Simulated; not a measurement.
## CmRe in the CsCl-type structure

Method: r²SCAN, scalar-relativistic; collinear spin; PAW, 500 eV, Γ-centred 10×10×10 mesh, 0.05 eV Gaussian smearing. The datasets are the program's generated set soft_2.

```
Cm Re
1.0
     3.43816    0.00000    0.00000
     0.00000    3.43816    0.00000
     0.00000    0.00000    3.43816
Cm Re
1 1
Direct
  0.00000 0.00000 0.00000
  0.50000 0.50000 0.50000
```

This is a trial structure made by placing the elements on a prototype's sites, so it needn't be the stable form.

The geometry is fixed. Moments are started on Cm in several ways. q is the propagation vector of an order in a doubled cell, in units of this cell's reciprocal vectors; doubled cells take an equivalent mesh or are counted from a ferromagnetic run in the same cell, unless said otherwise. Energies count from the first row, the state in which the cell was relaxed.

The starts:
- ferromagnetic
- no spin polarisation
- antiparallel, q = (0, 0, 1/2)
- antiparallel, q = (0, 1/2, 1/2)
- antiparallel, q = (1/2, 1/2, 1/2)

Q: Which start ends lowest?

A: Lowest: ferromagnetic.

| start | largest typed moment (μB) | ΔE (meV/atom) | gap on the mesh (eV) | P (GPa) | final spin moments (μB) |
| --- | --- | --- | --- | --- | --- |
| ferromagnetic | 7.28 | 0.0 | metal | 0.1 | Cm 6.63; Re -1.00 |
| no spin polarisation | 0.00 | 2364.7 | metal | -15.1 | none |
| antiparallel, q = (0, 0, 1/2) | 7.00 | 96.3 | metal | -0.5 | Cm 6.64, -6.64 |
| antiparallel, q = (0, 1/2, 1/2) | 7.00 | 79.9 | metal | -0.5 | Cm 6.59, -6.59 |
| antiparallel, q = (1/2, 1/2, 1/2) | 7.00 | 84.3 | metal | 0.5 | Cm 6.67, -6.67 |

The program noted a lower state or an instability beside: antiparallel, q = (0, 0, 1/2); antiparallel, q = (0, 1/2, 1/2); antiparallel, q = (1/2, 1/2, 1/2). The lower rows of the table may be what it saw.

The moments on the other atoms differ between rows, so the energies hold more than the order of the magnetic atoms.

The row without spin polarisation prices the pairing of the open shell's electrons, not a magnetic ordering energy.

Only orders that fit these small cells were tried, so the real crystal's order may be another.

Without a U the 5f levels of Cm lie too near the Fermi level, so their share of the states there, and what hangs on it, is overstated. Spin–orbit coupling, which matters for such heavy elements, is left out. The run wasn't fully tested for a lower electronic state. Site moments are of spin, integrated over atomic spheres.

Cost: 7 of the runs behind this (inputs of 2 to 4 atoms) took 12 to 29 s of wall time each (median 18 s), on 2 threads (processor not recorded). The program was a development build.
